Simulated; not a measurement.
Rb3InF6: frozen normal mode

All numbers below come from DFT PBE, scalar-relativistic, plane waves, PAW. Settings: plane waves to 420 eV, k-mesh 4×4×4 (Γ-centred), Gaussian smearing 0.05 eV. No spin polarisation. Energies are free energies at this smearing, counted from the undisturbed cell; pressure is positive in compression.

Zero of the scan (relaxed at this level; it needn't be the usual structure):

```yaml
crystal:
  lattice:
    - [0.00000, 4.76301, 4.76301]
    - [4.76301, 0.00000, 4.76301]
    - [4.76301, 4.76301, 0.00000]
  atoms:
    - { symbol: Rb, position: [0.75000, 0.75000, 0.75000] }
    - { symbol: Rb, position: [0.25000, 0.25000, 0.25000] }
    - { symbol: Rb, position: [0.50000, 0.50000, 0.50000] }
    - { symbol: In, position: [0.00000, 0.00000, 0.00000] }
    - { symbol: F, position: [0.77924, 0.22076, 0.22076] }
    - { symbol: F, position: [0.22076, 0.22076, 0.77924] }
    - { symbol: F, position: [0.22076, 0.77924, 0.77924] }
    - { symbol: F, position: [0.22076, 0.77924, 0.22076] }
    - { symbol: F, position: [0.77924, 0.22076, 0.77924] }
    - { symbol: F, position: [0.77924, 0.77924, 0.22076] }
```

A zone-centre mode of this cell is frozen in: each atom moves by x times its row below, so x is the largest displacement.
```
atom ux uy uz
 Rb1  -0.073  -0.073  0.000
 Rb2  -0.073  -0.073  0.000
 Rb3  -0.284  -0.284  0.000
 In4   0.660   0.660  0.000
  F5   0.389  -0.707  0.000
  F6  -0.707  -0.707  0.000
  F7   0.389  -0.707  0.000
  F8  -0.707   0.389  0.000
  F9  -0.707   0.389  0.000
 F10  -0.707  -0.707  0.000
```

```tsv
x (Å)	ΔE (meV/cell)	force along the mode (eV/Å)	pressure (GPa)
-0.3000	1265.3	8.82	-0.6
-0.1500	304.2	4.12	-0.2
0.0000	0.0	0.00	0.0
0.0375	18.7	-1.00	0.0
0.0750	75.2	-2.01	0.0
0.1125	170.0	-3.05	-0.1
0.1875	479.2	-5.22	-0.3
0.2250	696.5	-6.38	-0.4
0.2625	958.0	-7.58	-0.5
```

By symmetry 0.3000 repeats -0.3000, -0.2250 repeats 0.2250, 0.1500 repeats -0.1500, -0.0750 repeats 0.0750 in energy, with the opposite slope along the path.

Cost: 9 runs of about 1.9 core-minutes in all, on Arm Neoverse V2 (shared hosts).